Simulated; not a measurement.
Consider the following.

CuCl (zinc blende)

```
CELL_PARAMETERS angstrom
      1.87042     1.07988     3.05385
     -1.87042     1.07988     3.05385
      0.00000    -2.15977     3.05385
ATOMIC_POSITIONS crystal
  Cu 0.00855 0.00855 0.00855
  Cl 0.75846 0.75846 0.75846
```

The volume is varied about the relaxed value V₀ at fixed cell shape. The atoms relax within the cell's symmetry.

These are PBEsol (plane waves to 420 eV, PAW, scalar-relativistic) values and carry that method's errors. k mesh 11×11×11 (Γ-centred), Fermi-Dirac smearing 0.05 eV. The energy includes the smearing's −TS. Compression counts positive. CuCl is run without spin polarisation. CuCl was relaxed with its symmetry unable to fall. The relaxation of CuCl began in R3m and ended in this group. ΔE is measured from the relaxed starting cell.

The scan covers V/V₀ from 0.900 to 1.100 in 13 points.

**Question.** What is ΔE at V/V₀ = 1.100?

**Answer.** 29.8 meV/atom.

**Question.** What is ΔE at V/V₀ = 0.900?

**Answer.** 44.9 meV/atom.

**Question.** What pressure does the cell carry at V/V₀ = 0.900?

**Answer.** 8.66 GPa.

(Under strain, the slope of the energy per volume gives the stress and its curvature an elastic modulus.)
